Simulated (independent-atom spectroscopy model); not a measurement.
# Photoelectron survey of TbTiGe

Material: TbTiGe, density 7.45 g/cm³ (from a cell in the Crystallography Open Database). Peak areas are calculated for a homogeneous solid (computed cross sections, dipole angular factors, TPP-2M paths, tabulated binding energies of the elements, no chemical shifts). The TPP-2M gap parameter is set to 0, which shortens the paths if the solid is an insulator. Listed are full shells bound by more than 14 eV, with kinetic energy above 150 eV and area above 1 % of the strongest (a doublet is listed only if both partners pass the cuts on binding and kinetic energy, and then whole if its stronger partner passes 1 %); Auger lines and the 2s levels of N, O and F are left out, and shallow levels are bands in real solids.

Conditions: photon energy 1486.7 eV, 45° between source and analyser.

```csv
binding energy (eV),assignment,relative intensity
22.6,Tb 5p3/2,3.2
28.7,Tb 5p1/2,1.6
29.2,Ge 3d5/2,5.5
29.8,Ge 3d3/2,3.8
32.6,Ti 3p,5.0
45.6,Tb 5s,1.6
58.7,Ti 3s,2.6
120.8,Ge 3p3/2,13.8
124.9,Ge 3p1/2,7.2
150.5,Tb 4d,64.0
180.1,Ge 3s,6.4
284.1,Tb 4p3/2,20.9
322.4,Tb 4p1/2,9.4
396.0,Tb 4s,7.2
453.8,Ti 2p3/2,24.4
460.2,Ti 2p1/2,12.6
560.9,Ti 2s,13.2
1217.0,Ge 2p3/2,46.6
1241.1,Tb 3d5/2,100.0
1248.1,Ge 2p1/2,22.5
1276.9,Tb 3d3/2,64.6
```

Q: How do the shares of the listed intensity compare with the atomic fractions?

A: Tb: 62.5 % of the intensity, 33.3 % of the atoms; Ge: 24.3 % of the intensity, 33.3 % of the atoms; Ti: 13.3 % of the intensity, 33.3 % of the atoms. Subshell cross sections and mean free paths differ from peak to peak.
